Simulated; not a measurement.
Rb2AgSbCl6 in space group Fm-3m (No. 225; Rb on 8c, Ag on 4b, Sb on 4a, Cl on 24e) at seven volumes, plane-wave PAW r²SCAN, atoms relaxed in a fixed cubic cell at each. One row is withheld.

```json
[
 {"V (Å³/atom)": "27.314", "P (GPa)": "3.53"},
 {"V (Å³/atom)": "28.215", "P (GPa)": "2.12"},
 {"V (Å³/atom)": "29.115", "P (GPa)": "0.95"},
 {"V (Å³/atom)": "30.016", "P (GPa)": "0.00"},
 {"V (Å³/atom)": "30.916", "P (GPa)": "?"},
 {"V (Å³/atom)": "31.817", "P (GPa)": "-1.44"},
 {"V (Å³/atom)": "32.717", "P (GPa)": "-1.95"}
]
```

**Question.** Fit the shown pressures and predict the withheld one.

**Answer.** P = (3/2)B₀(x^(7/2) − x^(5/2))[1 + (3/4)(B′ − 4)(x − 1)] with x = (V₀/V)^(2/3). Least squares on the six rows gives V₀ = 30.012 Å³/atom, B₀ = 28.8 GPa, B′ = 5.58. At V = 30.916, x = 0.9804 and P = -0.79 GPa. The run itself gave -0.80 GPa.

The workflow started from a Materials Project entry (that database holds measured and hypothetical structures alike); the Crystallography Open Database copy checked does not list it. Whether it is the stable phase at ambient conditions was not checked. The r²SCAN relaxation kept the symmetry of its start; whether a distortion lowers the energy is not shown. No spin polarisation was allowed. Spin–orbit coupling is left out wherever it is not named.

Potentials: the later of the program's two PAW sets.
